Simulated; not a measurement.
SrN2:
Space group I4/mmm (No. 139); a = b = 3.7151 Å, c = 6.1569 Å, α = β = γ = 90.00°

```tsv
atom	site	symmetry	x	y	z
Sr	2a	4/mmm	0.0000	0.0000	0.0000
N	4e	4mm	0.0000	0.0000	0.3997
```
(The calculation used a cell of 3 atoms; values per cell refer to that cell.)

Relaxed at zero pressure with the unnamed program at the LDA level (PAW).

The volume is raised by 3 % and shape and atoms relax at that volume. What pressure results, and how do the axes share the change?

-2.4 GPa; a 1.2 %, b 1.2 %, c 0.6 %; the energy rises by 3 meV/atom.

Give the new structure.


Space group I4/mmm (No. 139); a = 3.760 Å, b = 3.760 Å, c = 6.192 Å, α = 90.00°, β = 90.00°, γ = 90.00°

| atom | site | symmetry | x | y | z |
|---|---|---|---|---|---|
| Sr | 2a | 4/mmm | 0.0000 | 0.0000 | 0.0000 |
| N | 4e | 4mm | 0.0000 | 0.0000 | 0.4002 |

The phase is kept; no other phase was compared at this pressure.

The first step of the workflow began from a Materials Project structure, measured or hypothetical; the Crystallography Open Database copy checked does not list it. Whether it is the stable phase at ambient conditions was not checked. Symmetry was held in the LDA relaxation; whether a distortion lowers the energy is not shown.

Potentials: the later of the program's two PAW sets.
